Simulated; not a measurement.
## YbB₆: a bulk modulus from differences

The cell was found by a structure search, and a cell as deposited in COD relaxes into it.

Theory: DFT PBE, scalar-relativistic, plane waves, PAW. Cutoff 420 eV, Γ-centred 10×10×10 mesh (7-atom cell), Gaussian smearing of 0.01 eV, no spin polarisation.

```yaml
crystal:
  lattice:
    - [4.12319, 0.00000, 0.00000]
    - [0.00000, 4.12319, 0.00000]
    - [0.00000, 0.00000, 4.12319]
  atoms:
    - { symbol: Yb, position: [0.50000, 0.50000, 0.50000] }
    - { symbol: B, position: [0.00000, 0.00000, 0.29951] }
    - { symbol: B, position: [0.00000, 0.00000, 0.70049] }
    - { symbol: B, position: [0.29951, 0.00000, 0.00000] }
    - { symbol: B, position: [0.70049, 0.00000, 0.00000] }
    - { symbol: B, position: [0.00000, 0.29951, 0.00000] }
    - { symbol: B, position: [0.00000, 0.70049, 0.00000] }
```

The cell was set to several volumes, with shape and atoms relaxed at each where symmetry leaves them free. Pressure is positive in compression, and energies count from the lowest row.

```
row  V (Å³/atom)  P (GPa)  ΔE (meV/atom)
  1        8.812    24.73           84.0
  2        9.113        ?              ?
  3        9.413    10.61           19.0
  4        9.713     4.94            4.5
  5       10.014     0.01            0.0
  6       10.314    -4.29            4.1
  7       10.615    -8.04           15.7
  8       11.015   -12.28           41.3
```

Question: Find B = −V·ΔP/ΔV from rows 4 and 6 and from rows 1 and 3, and from the two its slope B′ and its value B0 at zero pressure.

Answer: Rows 4 and 6 give −(9.713 + 10.314)/2 × (-4.29 − (4.94))/(10.314 − 9.713) = 153.8 GPa at a mean pressure of 0.33 GPa. Rows 1 and 3 give −(8.812 + 9.413)/2 × (10.61 − (24.73))/(9.413 − 8.812) = 214.1 GPa at a mean pressure of 17.67 GPa. So B′ = (214.1 − 153.8)/(17.67 − (0.33)) = 3.48 and B0 = 153.8 − 3.48 × (0.33) = 152.7 GPa. A third-order Birch–Murnaghan fit to all the energies gives B0 = 153.4 GPa and B′ = 3.6.

Question: Estimate the pressure and energy of row 2.

Answer: From row 5, V0 = 10.014 × (1 + (0.01)/152.7) = 10.015 Å³/atom. Murnaghan's form P = (B0/B′)·[(V0/V)^B′ − 1] gives (152.7/3.48) × [(10.015/9.113)^3.48 − 1] = 17.06 GPa; the computed pressure is 17.17 GPa, so the estimate is off by -0.11 GPa. The work of compression from row 3, with the mean of the two pressures, gives ΔE = 19.0 + (17.06 + 10.61)/2 × (9.413 − 9.113)/160.2 × 1000 = 44.9 meV/atom (1 eV/Å³ = 160.2 GPa); the computed value is 44.9 meV/atom.

The 4f shell of Yb is treated without a Hubbard U. All volumes keep the k mesh of the relaxed cell. A later test with randomly moved atoms came back to the same energy, though modes that don't fit the test's cell weren't probed. 

Wall time of the runs with 7 atoms in the input, where recorded: PBE cell relaxation (4 runs), 17 to 54 s each; PBE relaxation (7 runs), 44 to 56 s each. They ran on one thread of Arm Neoverse N1. Launch command: `dft run input.yaml --threads 1 --pin off --max-ram 2560MiB --backend cpu --events-out ev --progress --plain --runs-dir out`. Each time covers all that its run computed. The hosts were shared with other jobs. The program was a development build.
